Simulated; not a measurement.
Phonons of SiO$_{2}$ (space group Fd-3m) at Γ, L = (0.5, 0.0, 0.0), X = (0.5, 0.5, 0.0).

SiO₂ (space group Fd-3m)

```yaml
crystal:
  lattice:
    - [0.00000, 3.68909, 3.68909]
    - [3.68909, 0.00000, 3.68909]
    - [3.68909, 3.68909, 0.00000]
  atoms:
    - { symbol: Si, position: [0.75000, 0.75000, 0.75000] }
    - { symbol: Si, position: [0.50000, 0.50000, 0.50000] }
    - { symbol: O, position: [0.62500, 0.62500, 0.12500] }
    - { symbol: O, position: [0.62500, 0.12500, 0.62500] }
    - { symbol: O, position: [0.62500, 0.62500, 0.62500] }
    - { symbol: O, position: [0.12500, 0.62500, 0.62500] }
```

Computed with LDA (plane waves to 420 eV, PAW, scalar-relativistic). DFPT wavenumbers on a 6×6×6 k mesh, in cm⁻¹; i marks imaginary ones, q is in fractions of the reciprocal vectors of the cell shown, and the three acoustic modes at Γ are left out. The non-analytic (LO-TO) term is not included, so polar modes at Γ have their transverse values. SiO2 was relaxed with its symmetry unable to fall. This is a high-temperature form of SiO2.

```json
[
 {"q": "Γ", "wavenumbers (cm⁻¹)": "81i (×3), 345 (×2), 413 (×3), 757 (×3), 1138 (×3), 1206"},
 {"q": "L = (0.5, 0.0, 0.0)", "wavenumbers (cm⁻¹)": "80i, 35i (×2), 276 (×2), 278 (×2), 333, 394 (×2), 445, 690, 760 (×2), 1138 (×2), 1252, 1263"},
 {"q": "X = (0.5, 0.5, 0.0)", "wavenumbers (cm⁻¹)": "52i (×2), 250 (×2), 301 (×2), 327 (×2), 328 (×2), 577 (×2), 766 (×2), 1138 (×2), 1267 (×2)"}
]
```

The structure is unstable at this level: the lowest mode is 81i cm⁻¹ at Γ.

Highest mode: 1267 cm⁻¹ at X = (0.5, 0.5, 0.0).
